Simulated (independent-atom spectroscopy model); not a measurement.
Model calculation of the angle-resolved photoelectron peak ratio of a uniform film on a substrate, with effective attenuation lengths from TPP-2M inelastic mean free paths (nominal band gaps) corrected for elastic scattering by the single-scattering albedo, Dirac-Hartree-Slater cross sections, magic-angle geometry in the dipole approximation. Angles are from the surface normal. Film Fe (7.19 g/cm³) on SiC (3.21 g/cm³), photon energy 1486.7 eV, peaks Fe 2p3/2 (film) and C 1s (substrate).

Attenuation lengths: 1.09 nm for the film peak in the film, 1.58 nm for the substrate peak in the film and 2.32 nm in the substrate.

**Question.** The model is R = R∞·[1 − exp(−d/(L_f cos θ))]/exp(−d/(L_s cos θ)), with L_f and L_s the lengths of the film and substrate peaks in the film, and R∞ = 8.022 the ratio of the two bulk signals. How thick is the film?

```
emission angle (°)  film/substrate ratio
                 0                  16.9
                10                  17.3
                20                  18.5
                30                  21.0
                40                  25.5
                45                  29.2
                50                  34.6
                55                  43.0
```

**Answer.** d = 1.6 nm. At normal emission 1 − exp(−d/L_f) = 0.769 and exp(−d/L_s) = 0.364, which gives R ≈ 16.9.
